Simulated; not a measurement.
The computed numbers are results of PBEsol, scalar-relativistic (no spin polarisation) in a plane-wave PAW code at 600 eV, Γ-centred 6×6×6 mesh, 0.05 eV Gaussian smearing; PAW files: the program's generated set soft_2.

A crystal of composition X3Si, relaxed at this level of theory, gives this pattern between 10° and 80°.

Cu Kα1 powder pattern (kinematic, no thermal factors).
```
2θ (°)  relative intensity
 17.52                  21
 24.88                  19
 30.59                 100
 35.47                  51
 39.83                  12
 43.81                   9
 51.04                  37
 54.38                   6
 57.59                   4
 60.69                  45
 63.69                  13
 66.62                   3
 69.49                   5
 75.07                   6
 77.81                   4
```

Problem. Which lattice and cell does the pattern come from?

Solution. Cubic, space group Pm-3m (No. 221), a = 5.057 Å, b = 5.057 Å, c = 5.057 Å, α = 90.00°, β = 90.00°, γ = 90.00°. The line positions fix the lattice at most, not the space group, and lines under 1 % of the strongest aren't listed; this is the group of the computed cell.

The calculation on X3Si, where X is one element, gave:

- Band gap: zero (metallic)
- Density of states at the Fermi level: 1.4 states/(eV·atom)
- f electrons (orthogonalised atomic orbitals): X 0.41
- Formation energy from the elements (0 K, uncorrected): -0.12 eV/atom
- Bulk modulus (Birch–Murnaghan): 45 GPa

Sites: X on 3c, Si on 1a.

Problem. Which element is X?
A. Pa
B. Ac
C. Ra
D. Th

Solution. B. X is Ac, so the compound is Ac3Si.

The start was a prototype's sites filled with these elements, not a measured cell.

No spin–orbit coupling, a notable omission for heavy elements. The cell is a metal with an odd number of electrons, and spin polarisation wasn't tried.

Run times: 5 of the runs behind this (PBEsol single point; inputs of 4 atoms) needed 3.7 to 16 s of wall time each (median 4.5 s), on 4 threads (processor not recorded). The program was a development build.
